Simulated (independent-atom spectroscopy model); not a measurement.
MgFe₂P₂O₈: photoelectron survey

Material: MgFe₂P₂O₈, density 3.503 g/cm³ (from a DFT-relaxed cell). Simulated without chemical shifts from Dirac-Slater cross sections, dipole angular factors and TPP-2M paths; analyser transmission is flat. The TPP-2M gap parameter is set to 0, which shortens the paths if the solid is an insulator. The tabulated P 2p energy lies about 5 eV above that of elemental phosphorus, near the values of phosphates. At this photon energy non-dipole terms are ignored and TPP-2M is extrapolated. Listed are full shells bound by more than 14 eV, with kinetic energy above 150 eV and area above 1 % of the strongest (a doublet is listed only if both partners pass the cuts on binding and kinetic energy, and then whole if its stronger partner passes 1 %); Auger lines and the 2s levels of N, O and F are left out, and shallow levels are bands in real solids.

Conditions: photon energy 5414.7 eV, 45° between source and analyser.

Peaks as binding energy (eV) (assignment, relative intensity): 52.7 (Fe 3p, 8.9), 88.6 (Mg 2s, 1.9), 91.3 (Fe 3s, 8.8), 135.3 (P 2p3/2, 2.2), 136.2 (P 2p1/2, 1.1), 189.3 (P 2s, 9.2), 532.0 (O 1s, 47.6), 706.8 (Fe 2p3/2, 41.6), 719.9 (Fe 2p1/2, 22.2), 844.6 (Fe 2s, 54.2), 1303.0 (Mg 1s, 26.2), 2145.5 (P 1s, 100.0).
